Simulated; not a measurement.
A starting guess for TiGe:

```xyz
4
Lattice="-1.7288 1.7288 5.8530 1.7288 -1.7288 5.8530 1.7288 1.7288 -5.8530" Properties=species:S:1:pos:R:3 pbc="T T T"
Ti     0.0000     0.0000     5.8530
Ti     1.7288     0.0000     2.9265
Ge     0.0000     0.0000    10.7226
Ge     0.0000     1.7288     1.9432
```

Question: What pressure and largest force component does PBE in a plane-wave PAW code find here?

Answer: 3.1 GPa and 0.17 eV/Å.

Question: Cell and atoms are relaxed under the start's symmetry. What changes?

Answer: The volume grows by 2.9 % and the energy changes by -42 meV/atom; space group I4_1md. Structure at the end of this first relaxation, on a 10×10×10 k-mesh:
```xyz
4
Lattice="-1.6471 1.6471 6.6369 1.6471 -1.6471 6.6369 1.6471 1.6471 -6.6369" Properties=species:S:1:pos:R:3 pbc="T T T"
Ti     0.0000     0.0000     6.7429
Ti     1.6471     0.0000     3.4244
Ge     0.0000     0.0000    12.0527
Ge     0.0000     1.6471     2.0974
```

The cell is a constructed one: a structure type filled with these elements; neither database checked (COD, Materials Project) lists it. Its standing as an ambient phase is unchecked. Symmetry was held in the PBE relaxation; its stability against distortions is not shown here. The run is not spin-polarised.

Potentials: the later of the program's two PAW sets.
